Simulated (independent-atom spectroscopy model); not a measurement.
Simulated microprobe data: single-scattering Monte Carlo (8000 tracks, Dirac elastic cross sections, Joy-Luo stopping), k-ratios against notional pure-element standards, absorption on the way out, no fluorescence or Coster-Kronig feeding. H to Be give no line.

Question: At 10 keV and take-off angle 40° a compound of density 12.173 g/cm³ gives the k-ratios La Lα 0.354, Pt Mα 0.596. It holds only these elements. What is its simplest formula?

Answer: The composition follows by iterating the matrix correction: La₃Pt₄, with mass fractions La 34.8 %, Pt 65.2 %. The matrix corrections, mass fraction over k-ratio, are La 0.98, Pt 1.09; the escaping fractions of the generated X-rays are La 0.94, Pt 0.82.

Run: 0.35 s of CPU time on 1 thread of Intel(R) Xeon(R) Processor @ 2.60GHz (shared host), peak memory 0.87 GiB. The time includes the standards where they had not yet been cached.
